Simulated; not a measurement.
97Mo nuclear quadrupole resonance in SiMo₃

Cell: an entry of the Crystallography Open Database (COD), its atoms then relaxed with PBE in this cell.

Space group Pm-3n (No. 223); a = 4.8930 Å.

| site | Wyckoff | site symmetry | x | y | z |
| --- | --- | --- | --- | --- | --- |
| Si | 2a | m-3. | 0.0000 | 0.0000 | 0.0000 |
| Mo | 6c | -4m.2 | 0.2500 | 0.0000 | 0.5000 |

One atom of each set is listed.

Level of theory: DFT, PBEsol, plane waves and PAW, scalar-relativistic, 420 eV cutoff, Γ-centred 10×10×10 k-points, Fermi–Dirac smearing 0.05 eV.

97Mo: I = 5/2, Q = 255.0 mb (year-2017 value). Static lattice, zero field.

Question: The simulated lines lie at 3.49, 6.97 MHz. What are |C_Q|, η and |V_zz| at Mo?

Answer: For I = 5/2 and η = 0 the lines are 3|C_Q|/20 and twice that; η pulls their ratio below 2. Here |C_Q| = 23.2 MHz, η = 0.00 and |V_zz| = 3.77 × 10²¹ V/m². The calculation gives V_zz positive; the lines don't show the sign. The site has 10 Mo at 2.45–3.00 Å, 4 Si at 2.74 Å.

An axis of threefold or higher order runs through Mo, so V_zz lies along it and η is zero.

At this cell the PBEsol pressure is -5 GPa, so with PBEsol the cell would shrink if it were relaxed. With no gap above 0.1 eV, as in a metal, the gradients can converge slowly in k. Without spin–orbit coupling (the program notes it for Mo) the gradients can shift by some per cent, and by up to a factor of two, as the program warns.

Time and hardware: the run behind this (8 atoms in its input) took 13 s of wall time on one thread of Intel Xeon 6975P-C (Granite Rapids), with a peak memory of 0.62 GiB. Command: `dft run input.yaml --threads 1 --pin off --max-ram 3072MiB --backend cpu --events-out ev --progress --plain --runs-dir out`. The host was shared with other jobs. The program was a development build.
